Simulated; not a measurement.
Input file for the program:

Input:
```yaml
crystal:
  lattice:
    - [1.9366641832, -5.1290807809, 0.0]
    - [1.9366641832, 5.1290807809, 0.0]
    - [0.0, 0.0, 10.2942026031]
  atoms:
    - { symbol: Ta, position: [0.1966968264, 0.8033031736, 0.75] }
    - { symbol: Ta, position: [0.8033031736, 0.1966968264, 0.25] }
    - { symbol: Ta, position: [0.8665702111, 0.1334297889, 0.9400135243] }
    - { symbol: Ta, position: [0.1334297889, 0.8665702111, 0.0599864757] }
    - { symbol: Ta, position: [0.1334297889, 0.8665702111, 0.4400135243] }
    - { symbol: Ta, position: [0.8665702111, 0.1334297889, 0.5599864757] }
    - { symbol: N, position: [0.0469968345, 0.9530031655, 0.881268412] }
    - { symbol: N, position: [0.9530031655, 0.0469968345, 0.118731588] }
    - { symbol: N, position: [0.9530031655, 0.0469968345, 0.381268412] }
    - { symbol: N, position: [0.0469968345, 0.9530031655, 0.618731588] }
    - { symbol: N, position: [0.6920808365, 0.3079191635, 0.0740586629] }
    - { symbol: N, position: [0.3079191635, 0.6920808365, 0.9259413371] }
    - { symbol: N, position: [0.3079191635, 0.6920808365, 0.5740586629] }
    - { symbol: N, position: [0.6920808365, 0.3079191635, 0.4259413371] }
    - { symbol: N, position: [0.2370604831, 0.7629395169, 0.25] }
    - { symbol: N, position: [0.7629395169, 0.2370604831, 0.75] }
kpoints:
  mp_grid: { grid: [8, 8, 3] }
hamiltonian:
  xc: r2scan
  pseudopotentials: { paw: { folder: ./paw }, kind: paw }
scf:
  occupations: { method: gaussian, width: 0.01 }
relax:
  f_tol: 0.01
  max_steps: 60
  cell: { stress_tol: 0.015 }
output: { eigenvalues: true }
```

Output (shortened):

```
Pseudopotential: Ta, paw, valence charge 13
Pseudopotential: N, paw, valence charge 5
Functional definition: r2SCAN
Crystal: 16 atoms, lattice volume = 204.511 Å³
Basis set: ecut = 500 eV, 5125 PW (Γ), exchange–correlation on 160×160×320 points (64 copies of the dense FFT grid, shifted against one another)
Bands: 80, of which v1, the nominal top of the filled ones, is band 64 counted from 1 (63 counted from 0)
Symmetry: 8 space group operations
Space group: Cmcm (ITA 63), of the structure as read, at distance tolerance 5.9e-5 Å
k-points: 42 of 192
SCF iter   1: F=—  HF=-63545.313651 eV  |F-HF|=—  |Δ(HF+E_count)|=         —  Δρ=1.16e-1  dr2=3.16e1  dr2_τ=4.64e0  ethr=3.10e-3  ⟨swp⟩=6.0  Hψ=12408  notcnv=0  defer=155
preconditioner: auto → Resta (q_TF=auto, 2.523 Å⁻¹)
SCF iter   2: F=—  HF=-63539.052705 eV  |F-HF|=—  |Δ(HF+E_count)|=    6.26e0  Δρ=4.48e-2  dr2=2.41e0  dr2_τ=1.51e0  ethr=3.10e-3  ⟨swp⟩=4.0  Hψ=8484  notcnv=0  defer=399
SCF iter   3: F=—  HF=-63539.618391 eV  |F-HF|=—  |Δ(HF+E_count)|=   5.66e-1  Δρ=2.46e-2  dr2=9.52e-1  dr2_τ=4.23e-2  ethr=1.88e-3  ⟨swp⟩=2.0  Hψ=3431  notcnv=0  defer=399
SCF iter   4: F=—  HF=-63539.681220 eV  |F-HF|=—  |Δ(HF+E_count)|=   6.28e-2  Δρ=4.84e-3  dr2=5.67e-2  dr2_τ=7.40e-3  ethr=7.44e-4  ⟨swp⟩=2.0  Hψ=4869  notcnv=0  defer=399
SCF iter   5: F=—  HF=-63539.679249 eV  |F-HF|=—  |Δ(HF+E_count)|=   1.97e-3  Δρ=2.10e-3  dr2=1.06e-2  dr2_τ=8.81e-4  ethr=4.43e-5  ⟨swp⟩=2.3  Hψ=4829  notcnv=0  defer=399
SCF iter   6: F=—  HF=-63539.680393 eV  |F-HF|=—  |Δ(HF+E_count)|=   1.14e-3  Δρ=8.08e-4  dr2=1.83e-3  dr2_τ=2.26e-4  ethr=8.24e-6  ⟨swp⟩=2.1  Hψ=5297  notcnv=0  defer=404
SCF iter   7: F=—  HF=-63539.680227 eV  |F-HF|=—  |Δ(HF+E_count)|=   1.66e-4  Δρ=1.80e-4  dr2=8.62e-5  dr2_τ=1.23e-5  ethr=1.43e-6  ⟨swp⟩=2.0  Hψ=4735  notcnv=0  defer=404
SCF iter   8: F=—  HF=-63539.680312 eV  |F-HF|=—  |Δ(HF+E_count)|=   8.49e-5  Δρ=8.41e-5  dr2=1.89e-5  dr2_τ=1.51e-6  ethr=6.74e-8  ⟨swp⟩=2.0  Hψ=4742  notcnv=0  defer=404
SCF iter  11: F=-63539.680312 eV  HF=-63539.680312 eV  |F-HF|=2.69e-9  |Δ(HF+E_count)|=   4.25e-9  Δρ=3.51e-6  dr2=3.18e-8  dr2_τ=2.15e-9  ethr=7.81e-11  ⟨swp⟩=14.3  Hψ=15759  notcnv=0
SCF 1 converged in 11 iterations: F = -63539.680312 eV  dr2 = 3.18e-8
relax step   1: F+E_penalty+E_count = -63539.68031220 eV  Δ(F+E_penalty+E_count) = +0.000e0 eV  max|allowed force component| = 4.436e-3 eV/Å  Δτ_max = 0.0000 Å  P = +0.004 GPa  Ω = 204.511 Å³  (11 SCF iters, dr2 threshold 1.00e-7 eV, accepted)
Crystal: 16 atoms, lattice volume = 204.511 Å³
iter 1 solved again at ethr=1.04e-8 eV; its pass at ethr=3.10e-3 eV (dr2=1.33e-5 eV) is discarded
SCF iter   1: F=—  HF=-63539.680261 eV  |F-HF|=—  |Δ(HF+E_count)|=         —  Δρ=3.55e-6  dr2=3.21e-8  dr2_τ=2.22e-9  ethr=1.04e-8  ⟨swp⟩=5.4  Hψ=26988  notcnv=0
preconditioner: auto → Resta (q_TF=auto, 2.523 Å⁻¹)
SCF iter   2: F=—  HF=-63539.680312 eV  |F-HF|=—  |Δ(HF+E_count)|=   5.12e-5  Δρ=1.94e-6  dr2=1.23e-8  dr2_τ=6.50e-10  ethr=2.51e-11  ⟨swp⟩=2.7  Hψ=5960  notcnv=0
SCF iter   3: F=—  HF=-63539.680312 eV  |F-HF|=—  |Δ(HF+E_count)|=   5.10e-9  Δρ=1.14e-6  dr2=4.32e-9  dr2_τ=3.57e-10  ethr=9.61e-12  ⟨swp⟩=2.1  Hψ=5024  notcnv=0
SCF iter   4: F=—  HF=-63539.680312 eV  |F-HF|=—  |Δ(HF+E_count)|=   1.52e-9  Δρ=2.14e-7  dr2=1.02e-10  dr2_τ=2.20e-11  ethr=3.37e-12  ⟨swp⟩=2.0  Hψ=4692  notcnv=0
SCF iter   5: F=—  HF=-63539.680312 eV  |F-HF|=—  |Δ(HF+E_count)|=  5.09e-11  Δρ=1.31e-7  dr2=4.69e-11  dr2_τ=5.27e-12  ethr=1.00e-12  ⟨swp⟩=1.0  Hψ=3360  notcnv=0
SCF iter   6: F=-63539.680312 eV  HF=-63539.680312 eV  |F-HF|=3.64e-11  |Δ(HF+E_count)|=  1.46e-11  Δρ=2.47e-8  dr2=1.55e-12  dr2_τ=1.05e-12  ethr=1.00e-12  ⟨swp⟩=5.1  Hψ=15610  notcnv=0
SCF 2 converged in 6 iterations: F = -63539.680312 eV  dr2 = 1.55e-12
relax step   2: F+E_penalty+E_count = -63539.68031221 eV  Δ(F+E_penalty+E_count) = -8.105e-9 eV  max|allowed force component| = 4.454e-3 eV/Å  Δτ_max = 0.0000 Å  P = +0.003 GPa  Ω = 204.511 Å³  stress off target by 1.46e-2 GPa  SCF on the basis re-selected at …
basis re-selected at this cell: Δ(F+E_penalty+E_count) = -8.105e-9 eV, ΔP =  0.000 GPa vs the last step
the relaxation is at rest under the 8 symmetry operations that the run kept from its start: a minimum is not shown …
SCF converged after 6 iterations
Stability not checked: this state was not tested for a lower state beside it, because too few of the mixer's solves of this state at the end of the SCF gave a …
Free energy (F): -63539.680312 eV
Harris-Foulkes:  -63539.680312 eV  (|F-HF|=3.64e-11)
Internal energy: -63539.680312 eV  (E = F + TS)
E sigma→0 (E₀):  -63539.680312 eV
Fermi energy:    12.410748 eV
--- Per-component energies (eV) ---
  E_band       = -1122.645467
  E_kinetic    = 3631.195200
  E_local      = -7345.264502  (includes V_loc(G=0)·N_el)
  E_nonlocal   = 290.928791
  E_hartree    = 2697.397432
  E_xc         = -2417.993119
  E_vxc        = -2382.785053  (∫ρ·V_xc dr)
  E_paw        = -51294.645809  (= ΣΔE_a)
  E_vpaw       = -835.448145  (= ΣTr[D̂ρ^β])
  E_aug_tail   = 0.000490  (compensation charges beyond the density's cutoff)
  E_vtau       = 123.932923  (kinetic-family band-sum trace: ∫τ·v_τ [+ j·A + Jᵃ·Aᵃ] dr)
  E_ewald      = -9096.463920
  E_core_change = -4.834875  (= ΣΔE_core)
  E_smearing   =  0.000000  (= −TS)
  E_closure    =  0.000000  (closes the sum)
  Σ components = -63539.680312   (vs F -63539.680312, Δ=0.00e0)
  [band-id]    e_kinetic+e_local+e_nonlocal+2·e_hartree+e_vxc+e_vpaw+e_augmentation_tail+e_vtau = -1122.645433   (vs E_band -1122.645467, Δ=3.46e-5)
--- Forces (eV/Å), atoms counted from 1 ---
  atom   1  Ta     0.00000000     0.00445365     0.00000000
  atom   2  Ta     0.00000000    -0.00445365     0.00000000
  atom   3  Ta     0.00000000     0.00207580    -0.00017633
  atom   4  Ta     0.00000000    -0.00207580     0.00017633
  atom   5  Ta     0.00000000    -0.00207580    -0.00017633
  atom   6  Ta     0.00000000     0.00207580     0.00017633
  atom   7  N      0.00000000     0.00253249     0.00075202
  atom   8  N      0.00000000    -0.00253249    -0.00075202
  atom   9  N      0.00000000    -0.00253249     0.00075202
  atom  10  N      0.00000000     0.00253249    -0.00075202
  atom  11  N      0.00000000     0.00059208    -0.00150471
  atom  12  N      0.00000000    -0.00059208     0.00150471
  atom  13  N      0.00000000    -0.00059208    -0.00150471
  atom  14  N      0.00000000     0.00059208     0.00150471
  atom  15  N      0.00000000     0.00443327     0.00000000
  atom  16  N      0.00000000    -0.00443327     0.00000000
  max |Σ_I F_I| component: 6.94e-18 eV/Å
--- Stress (GPa, compression-positive) ---
       -0.012566       0.000000       0.000000
        0.000000       0.008286       0.000000
        0.000000       0.000000       0.014614
  P = ⅓ Tr σ = 0.0034 GPa (0.034 kbar)
--- Band table (eV; the first three rows and the last of 42) ---
  k-point 0: bands = ["-58.3382", "-58.3375", "-58.1495", "-58.1491", "-58.1243", "-58.1241", "-24.3620", "-24.3342", "-24.3069", "-24.1835", "-24.1827", "-24.1822", "-24.1716", "-24.1354", "-24.0173", "-23.9861", "-23.9750", "-23.9710", "-23.9652", …
  k-point 1: bands = ["-58.3380", "-58.3377", "-58.1494", "-58.1492", "-58.1243", "-58.1241", "-24.3541", "-24.3405", "-24.2922", "-24.2453", "-24.1800", "-24.1745", "-24.1438", "-24.1345", "-23.9926", "-23.9816", "-23.9788", "-23.9716", "-23.9669", …
  k-point 2: bands = ["-58.3380", "-58.3373", "-58.1489", "-58.1485", "-58.1247", "-58.1245", "-24.3607", "-24.3383", "-24.2975", "-24.2007", "-24.1924", "-24.1832", "-24.1830", "-24.1364", "-24.0236", "-23.9958", "-23.9865", "-23.9737", "-23.9626", …
  k-point 41: bands = ["-58.3379", "-58.3376", "-58.1412", "-58.1410", "-58.1326", "-58.1324", "-24.3643", "-24.3313", "-24.2157", "-24.2081", "-24.1839", "-24.1760", "-24.1711", "-24.1433", "-24.0543", "-24.0302", "-24.0068", "-23.9939", "-23.9168", …
--- Relaxed structure (1 steps of the walk, 1 accepted, 1 SCFs on fresh bases) ---
  F+E_penalty+E_count = -63539.68031221 eV   max|allowed force component| = 4.454e-3 eV/Å   (the final SCF, on the basis selected at the relaxed cell)
  cell:  # Å, volume = 204.5110 Å³
    - [1.9366641832, -5.1290807809, 0.0]
    - [1.9366641832, 5.1290807809, 0.0]
    - [0.0, 0.0, 10.2942026031]
  atoms:
    - { symbol: Ta, position: [0.1966968263999999, 0.8033031736, 0.75] }
    - { symbol: Ta, position: [0.8033031736, 0.1966968263999999, 0.25] }
    - { symbol: Ta, position: [0.8665702111, 0.13342978889999996, 0.9400135243] }
    - { symbol: Ta, position: [0.13342978889999996, 0.8665702111, 0.0599864757] }
    - { symbol: Ta, position: [0.13342978889999996, 0.8665702111, 0.4400135243] }
    - { symbol: Ta, position: [0.8665702111, 0.13342978889999996, 0.5599864757] }
    - { symbol: N, position: [0.04699683449999997, 0.9530031655, 0.8812684120000001] }
    - { symbol: N, position: [0.9530031655, 0.04699683449999997, 0.118731588] }
    - { symbol: N, position: [0.9530031655, 0.04699683449999997, 0.381268412] }
    - { symbol: N, position: [0.04699683449999997, 0.9530031655, 0.618731588] }
    - { symbol: N, position: [0.6920808365, 0.3079191635, 0.0740586629] }
    - { symbol: N, position: [0.3079191635, 0.6920808365, 0.9259413371000002] }
    - { symbol: N, position: [0.3079191635, 0.6920808365, 0.5740586629] }
    - { symbol: N, position: [0.6920808365, 0.3079191635, 0.42594133710000004] }
    - { symbol: N, position: [0.2370604831, 0.7629395169, 0.25] }
    - { symbol: N, position: [0.7629395169, 0.2370604831, 0.75] }
```

Cost: very roughly 4 core-minutes on shared cores.

The first step of the workflow began from a Materials Project structure, measured or hypothetical; the Crystallography Open Database files this formula in space group No. 63, but the cells were not matched. Its standing as an ambient phase is unchecked. The cell was relaxed with r²SCAN under the symmetry of its start; its stability against distortions is not shown here. The run is not spin-polarised. Scalar-relativistic: spin–orbit coupling is off unless named, which matters more the heavier the elements.

Potentials: the earlier of the program's two PAW sets. The files were generated under PBE; for other functionals the program regenerates the frozen cores, and for LDA and PBEsol the local potential too.

The program is a plane-wave DFT code.
